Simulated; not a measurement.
An input:

Input:
```yaml
crystal:
  lattice:
    - [-2.891233455, 2.9529557174, 4.1245484433]
    - [2.891233455, -2.9529557174, 4.1245484433]
    - [2.891233455, 2.9529557174, -4.1245484433]
  atoms:
    - { symbol: Ga, position: [0.6174486784, 0.8674486784, 0.75] }
    - { symbol: Ga, position: [0.3825513216, 0.1325513216, 0.25] }
    - { symbol: Ga, position: [0.0, 0.5, 0.5] }
    - { symbol: Ga, position: [0.5, 0.5, 0.0] }
    - { symbol: Ni, position: [0.0, 0.5, 0.0] }
    - { symbol: Ni, position: [0.0, 0.0, 0.5] }
    - { symbol: O, position: [0.7698960954, 0.2628672886, 0.5070288069] }
    - { symbol: O, position: [0.2301039046, 0.7371327114, 0.4929711931] }
    - { symbol: O, position: [0.2558384817, 0.2628672886, 0.9929711931] }
    - { symbol: O, position: [0.7441615183, 0.7371327114, 0.0070288069] }
    - { symbol: O, position: [0.2491172459, 0.7342742973, 0.9851570514] }
    - { symbol: O, position: [0.7508827541, 0.2657257027, 0.0148429486] }
    - { symbol: O, position: [0.2491172459, 0.2639601944, 0.5148429486] }
    - { symbol: O, position: [0.7508827541, 0.7360398056, 0.4851570514] }
kpoints:
  mp_grid: { grid: [7, 7, 7] }
  band_path:
    path:
      - [[0.0, 0.0, 0.0], [0.5, 0.5, -0.5], [0.3728438763, 0.6271561237, -0.3728438763]]  # Γ-X-F_2
      - [[-0.3728438763, 0.3728438763, 0.3728438763], [0.0, 0.0, 0.0], [0.3781448213, -0.3781448213, 0.3781448213]]  # Σ_0-Γ-Y_0
      - [[0.6218551787, 0.3781448213, -0.3781448213], [0.5, 0.5, -0.5]]  # U_0-X
      - [[0.0, 0.0, 0.0], [0.0, 0.5, 0.0], [0.25, 0.25, 0.25], [0.5, 0.0, 0.0], [0.0, 0.0, 0.0], [0.0, 0.0, 0.5], [0.25, 0.25, 0.25]]  # Γ-R-W-S-Γ-T-W
      - [VBM, CBM]
    npoints: 5
hamiltonian:
  xc: r2scan
  pseudopotentials: { paw: { folder: ./paw }, kind: paw }
magnetization: { spin_polarized: true }
scf:
  n_extra_bands: 31
  convergence: { dr2_threshold: 0.0000000001 }
  occupations: { method: gaussian, width: 0.02 }
checkpoint: { write: static.run }
output:
  forces: true
  stress: true
  eigenvalues: true
  cutoff_correction: 700 eV
  dos:
    e_range: [-15.0, 12.0]
    de: 0.05
    nscf_kmesh: { grid: [10, 10, 10] }
    projected: { site_lists: { cell: [Ga, Ni, O] } }
```

Q: How many symmetry operations and irreducible k-points will the run report?

A: 8 operations, 64 of 343 k-points.

Q: With a cutoff of 500 eV, how many plane waves at Γ?

A: 3595.

It took very roughly 24 core-minutes on shared server cores.

Space group Imma. The first step of the workflow began from a Materials Project structure, measured or hypothetical; the Crystallography Open Database copy checked does not list it. With Ga and Ni taken as one species the cell has the higher symmetry Fd-3m, so it may be an ordered model of a mixed-site phase. Its standing as an ambient phase is unchecked. The r²SCAN relaxation kept the symmetry of its start; its stability against distortions is not shown here. The run started spin-polarised, from site moments left out of the input above. The final state is ferromagnetic, chosen from 2 collinear starts compared on coarse meshes (ties went to the first, and starts can fall back to one state), not a proven ground state. Other orbital occupations within this spin state were not tried. No Hubbard U is applied.

Potentials: the earlier of the program's two PAW sets. The files were generated under PBE; for other functionals the program regenerates the frozen cores, and for LDA and PBEsol the local potential too.

The program is a plane-wave DFT code.
